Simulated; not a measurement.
## zincblende-structured RhSe

Method: r²SCAN, scalar-relativistic; no spin polarisation; PAW, 500 eV, 10×10×10 k-mesh, Gaussian smearing of 0.05 eV. The datasets are the program's generated set soft_2.

```
Rh Se
1.0
     0.00000    2.75630    2.75630
     2.75630    0.00000    2.75630
     2.75630    2.75630    0.00000
Rh Se
1 1
Direct
  0.00000 0.00000 0.00000
  0.25000 0.25000 0.25000
```

The start was a prototype's sites filled with these elements. The Crystallography Open Database lists the compound in space group P63/mmc, so this is a trial structure.

The cell above was scaled in volume, its shape and atoms being fixed by the lattice's symmetry. Energies are counted from the cell above.

Cell and atoms are those of this level's equilibrium.

| V (Å³/atom) | ΔE (meV/atom) | P (GPa) |
| --- | --- | --- |
| 20.10 | 12.9 | 5.1 |
| 20.52 | 3.1 | 2.4 |
| 20.94 | 0.0 | 0.0 |
| 21.36 | 2.9 | -2.1 |
| 21.78 | ? | ? |
| 22.41 | 31.7 | -6.5 |

(1) Fill in the withheld row.

(2) What do the points give for the equilibrium volume, the bulk modulus and its pressure derivative (third-order Birch–Murnaghan)?

Answers:

(1) ΔE (meV/atom): 11.0, P (GPa): -4.0.

(2) V0 = 20.94 Å³/atom, B0 = 113 GPa, B0′ = 5.0.

B0·V0 = 113.4 GPa × 20.94 Å³ = 14.83 eV/atom sets the scale: near the minimum ΔE ≈ ½ B0 V0 x², with x = V/V0 − 1, and a pressure of 1.1 GPa squeezes the volume by about 1 %. At the ends of the curve: x = −4.0 % predicts 11.9 meV/atom and the run gives 12.9; x = +7.0 % predicts 36.3 meV/atom and the run gives 31.7. The lopsidedness is anharmonic: atoms resist being pushed together more than being pulled apart.

The cell is a metal with an odd number of electrons, and spin polarisation wasn't tried.

Time and hardware: 6 of the runs behind this (r2SCAN single point; inputs of 2 atoms) took 3.7 to 27 s of wall time each (median 4 s), on 2 threads of Arm Neoverse V2. Launch command: `dft run input.yaml --threads 2 --pin off --max-ram 2662MiB --backend cpu --events-out ev --progress --plain --runs-dir out`. The hosts were shared with other jobs. The program was a development build.
